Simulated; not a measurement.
Ti2N:
Space group I4₁/amd, origin choice 1 (No. 141); a = b = 4.0729 Å, c = 8.7010 Å, α = β = γ = 90.00°

| atom | site | symmetry | x | y | z |
|---|---|---|---|---|---|
| Ti | 8e | 2mm. | 0.0000 | 0.0000 | 0.2314 |
| N | 4a | -4m2 | 0.0000 | 0.0000 | 0.0000 |
(The calculation used a cell of 6 atoms; values per cell refer to that cell.)

Relaxed at zero pressure with plane-wave PAW LDA.

The volume is lowered by 3 % and shape and atoms relax at that volume. What pressure results, and how do the axes share the change?

6.6 GPa; a -0.8 %, b -0.8 %, c -1.4 %; the energy rises by 7 meV/atom.

Give the new structure.


Space group I4₁/amd, origin choice 1 (No. 141); a = b = 4.0392 Å, c = 8.5816 Å, α = β = γ = 90.00°

```json
[
 {"atom": "Ti", "site": "8e", "symmetry": "2mm.", "x": "0.0000", "y": "0.0000", "z": "0.2331"},
 {"atom": "N", "site": "4a", "symmetry": "-4m2", "x": "0.0000", "y": "0.0000", "z": "0.0000"}
]
```

The phase is kept; no other phase was compared at this pressure.

Space group I4_1/amd (anti-anatase). The workflow started from a Materials Project entry (that database holds measured and hypothetical structures alike); the Crystallography Open Database files this formula in space group No. 141, but the cells were not matched. Its standing as an ambient phase is unchecked. The cell was relaxed with LDA under the symmetry of its start; its stability against distortions is not shown here. The run is not spin-polarised.

Potentials: the later of the program's two PAW sets.
